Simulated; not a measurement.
CsAcS₂ (NaFeO2-type structure)

Method: PBEsol, scalar-relativistic; no spin polarisation; PAW, 600 eV, 6×6×6 k-mesh, Gaussian smearing of 0.05 eV. The datasets are the program's generated set soft_2.

```
Cs Ac S
1.0
     2.21301    1.27768    7.96938
    -2.21301    1.27768    7.96938
     0.00000   -2.55537    7.96938
Cs Ac S
1 1 2
Direct
  0.50000 0.50000 0.50000
  0.00000 0.00000 0.00000
  0.26863 0.26863 0.26863
  0.73137 0.73137 0.73137
```

The structure was built from a prototype; whether the compound forms in it isn't claimed.

The cell above was scaled in volume, and shape and atoms were relaxed at each volume within its symmetry. Energies are counted from the cell above.

The cell is relaxed to zero pressure at this level.

```
V (Å³/atom)  ΔE (meV/atom)  P from the stress (GPa)
     32.449           6.78                     1.68
     33.125           1.62                     0.79
     33.801           0.00                    -0.02
     34.477           1.51                    -0.70
     35.153           5.80                    -1.32
```

Problem. Do the energies and the pressures agree? Compare −ΔE/ΔV between neighbouring points (1 meV/Å³ = 0.1602 GPa) with the mean of their pressures.

Solution. 
```
interval (Å³/atom)  −ΔE/ΔV (GPa)  mean P (GPa)
    32.45 to 33.12           1.2           1.2
    33.12 to 33.80           0.4           0.4
    33.80 to 34.48          -0.4          -0.4
    34.48 to 35.15          -1.0          -1.0
```
They differ by 0.01 GPa at most.

Problem. What do the two routes give for V0, B0 and B0′?

Solution. A third-order Birch–Murnaghan fit of the energies: V0 = 33.80 Å³/atom, B0 = 37 GPa, B0′ = 5.0. A polynomial of P in ln V, with B = −dP/d ln V at P = 0: V0 = 33.79 Å³/atom, B0 = 37 GPa, B0′ = 5.2.

B0·V0 = 37.1 GPa × 33.80 Å³ = 7.83 eV/atom sets the scale: near the minimum ΔE ≈ ½ B0 V0 x², with x = V/V0 − 1, and a pressure of 0.4 GPa squeezes the volume by about 1 %. At the ends of the curve: x = −4.0 % predicts 6.3 meV/atom and the run gives 6.8; x = +4.0 % predicts 6.3 meV/atom and the run gives 5.8. The curve is steeper than the parabola on the compressed side and flatter on the expanded side: the bulk modulus rises with pressure.

No spin–orbit coupling, a notable omission for heavy elements.

Wall time of the runs with 4 atoms in the input, where recorded: PBEsol fixed-volume relaxation (4 runs), 16 to 20 s each; PBEsol single point, 22 s. They ran on 4 threads (processor not recorded). Launch command: `dft run input.yaml --threads 4 --pin off --max-ram 4096MiB --backend cpu --events-out ev --progress --plain --runs-dir out`. The times give a sense of scale, and aren't a controlled comparison. The program was a development build.
